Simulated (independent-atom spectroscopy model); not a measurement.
**X-ray reflectivity of In / GaN**

Calculated: specular X-ray reflectivity by Parratt recursion with Névot-Croce roughness and Henke factors; no beam divergence or background; θ is the grazing angle of incidence, not 2θ. Photon energy 8047.8 eV; layers from the top.

```csv
layer,density (g/cm³),thickness (nm),roughness of its top (nm)
In,6.88,5.34,0.84
GaN,6.15,substrate,0.63
```

(θ (°), log₁₀ R): (0.100, -0.03), (0.150, -0.04), (0.200, -0.06), (0.250, -0.08), (0.300, -0.13), (0.350, -0.59), (0.400, -1.06), (0.450, -1.35), (0.500, -1.59), (0.550, -1.81), (0.600, -2.02), (0.650, -2.23), (0.700, -2.45), (0.750, -2.67), (0.800, -2.89), (0.850, -3.12), (0.900, -3.33), (0.950, -3.52), (1.000, -3.69), (1.050, -3.82), (1.100, -3.92), (1.150, -4.01), (1.200, -4.10), (1.250, -4.20), (1.300, -4.31), (1.350, -4.44), (1.400, -4.58), (1.450, -4.75), (1.500, -4.93), (1.550, -5.14), (1.600, -5.38), (1.650, -5.63), (1.700, -5.89), (1.750, -6.13), (1.800, -6.31), (1.850, -6.41), (1.900, -6.46), (1.950, -6.49), (2.000, -6.54), (2.050, -6.61), (2.100, -6.70), (2.150, -6.82), (2.200, -6.98), (2.250, -7.16), (2.300, -7.37), (2.350, -7.63), (2.400, -7.93), (2.450, -8.31), (2.500, -8.81)

The reflectivity stays below one half from 0.35° on. Away from its ends the grid shows no minima deeper than 0.02 in log₁₀ R, and log₁₀ R is -8.8 at 2.5°.
